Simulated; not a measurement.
K₃NaS₂O₈ in space group P-3m1 (No. 164; Pearson symbol hP14) at seven volumes, r²SCAN (plane waves, PAW), shape and atoms relaxed at each. One row is withheld.

```tsv
V (Å³/atom)	P (GPa)	gap on the k-mesh (eV)
13.153	4.61	6.98
13.586	2.77	6.76
14.020	1.26	6.56
14.454	0.00	6.37
14.887	?	?
15.321	-1.90	6.01
15.755	-2.60	5.84
```

### Question
Fit the shown pressures and predict the withheld one.

### Answer
P = (3/2)B₀(x^(7/2) − x^(5/2))[1 + (3/4)(B′ − 4)(x − 1)] with x = (V₀/V)^(2/3). Least squares on the six rows gives V₀ = 14.454 Å³/atom, B₀ = 38.0 GPa, B′ = 5.34. At V = 14.887, x = 0.9805 and P = -1.04 GPa. The run itself gave -1.04 GPa.

### Question
Do the same for the gap.

### Answer
A parabola in y = ln(V/V₀) gives E_g = 6.37 + (-6.3)y + (2)y² eV; at y = 0.0295 that is 6.18 eV. The run gave 6.18 eV.

The workflow started from a Materials Project entry (that database holds measured and hypothetical structures alike); the Crystallography Open Database files this formula in space group No. 164, but the cells were not matched. Whether it is the stable phase at ambient conditions was not checked. The r²SCAN relaxation kept the symmetry of its start; whether a distortion lowers the energy is not shown.

Potentials: the later of the program's two PAW sets.
